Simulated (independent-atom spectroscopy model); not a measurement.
X-ray reflectivity of TiO₂ / GaN

Model calculation of the specular X-ray reflectivity by Parratt recursion with Névot-Croce roughness and Henke factors; no beam divergence or background; θ is the grazing angle of incidence, not 2θ. Photon energy 8047.8 eV; layers from the top.

```
layer  density (g/cm³)  thickness (nm)  roughness of its top (nm)
 TiO₂             4.03            1.96                        0.4
  GaN             6.15       substrate                       0.65
```

(θ (°), log₁₀ R): (0.100, -0.01), (0.150, -0.02), (0.200, -0.02), (0.250, -0.03), (0.300, -0.05), (0.350, -0.53), (0.400, -1.14), (0.450, -1.53), (0.500, -1.84), (0.550, -2.11), (0.600, -2.35), (0.650, -2.57), (0.700, -2.78), (0.750, -2.98), (0.800, -3.17), (0.850, -3.34), (0.900, -3.51), (0.950, -3.66), (1.000, -3.79), (1.050, -3.90), (1.100, -4.00), (1.150, -4.09), (1.200, -4.16), (1.250, -4.22), (1.300, -4.27), (1.350, -4.32), (1.400, -4.37), (1.450, -4.41), (1.500, -4.46), (1.550, -4.51), (1.600, -4.56), (1.650, -4.61), (1.700, -4.67), (1.750, -4.72), (1.800, -4.78), (1.850, -4.84), (1.900, -4.91), (1.950, -4.97), (2.000, -5.04), (2.050, -5.11)

The reflectivity stays below one half from 0.35° on. Away from its ends the grid shows no minima deeper than 0.02 in log₁₀ R, and log₁₀ R is -5.1 at 2.05°.
